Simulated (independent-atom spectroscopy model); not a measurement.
# Te: calculated X-ray and electron spectroscopy data

Density 6.233 g/cm³ (from a cell in the Crystallography Open Database); formula mass 128 g/mol; mass fractions Te 100.0 %.

**Photon attenuation.** Calculated by the mixture rule from the Elam, Ravel and Sieber tables (narrow beam).

| hν (keV) | μ/ρ (cm²/g) | half-value layer (mm) | photo (%) | coherent (%) | incoherent (%) |
| --- | --- | --- | --- | --- | --- |
| 5 | 901.5 | 0.00123 | 99.5 | 0.5 | 0.0 |
| 8.048 | 266.0 | 0.00418 | 98.8 | 1.2 | 0.0 |
| 18.1 | 30.60 | 0.0363 | 95.1 | 4.6 | 0.3 |
| 20 | 23.41 | 0.0475 | 94.3 | 5.3 | 0.4 |
| 35.9 | 27.30 | 0.0407 | 97.6 | 2.0 | 0.4 |
| 59.54 | 7.187 | 0.155 | 95.0 | 3.4 | 1.5 |
| 122.1 | 1.076 | 1.03 | 83.6 | 6.6 | 9.7 |
| 140.5 | 0.7599 | 1.46 | 79.2 | 7.3 | 13.5 |
| 205 | 0.3261 | 3.41 | 62.6 | 8.5 | 28.9 |
| 511 | 0.09151 | 12.2 | 18.8 | 5.3 | 75.9 |

**Photoelectron survey.** Simulated survey. Each area is atoms × Dirac-Hartree-Slater cross section × dipole angular factor (unpolarised light) × TPP-2M mean free path, with flat transmission and tabulated elemental binding energies, so there are no chemical shifts. The TPP-2M gap parameter is set to 0, which shortens the paths if the solid is an insulator. Listed are full shells bound by more than 14 eV, with kinetic energy above 150 eV and area above 1 % of the strongest (a doublet is listed only if both partners pass the cuts on binding and kinetic energy, and then whole if its stronger partner passes 1 %); Auger lines and the 2s levels of N, O and F are left out, and shallow levels are bands in real solids.

Conditions: photon energy 1486.7 eV, 90° between source and analyser.

```tsv
binding energy (eV)	assignment	relative intensity
40.4	Te 4d5/2	17.4
41.9	Te 4d3/2	12.2
103.3	Te 4p	26.2
169.4	Te 4s	7.8
573.0	Te 3d5/2	100.0
583.4	Te 3d3/2	68.6
820.8	Te 3p3/2	49.1
870.8	Te 3p1/2	22.1
1006.0	Te 3s	14.5
```
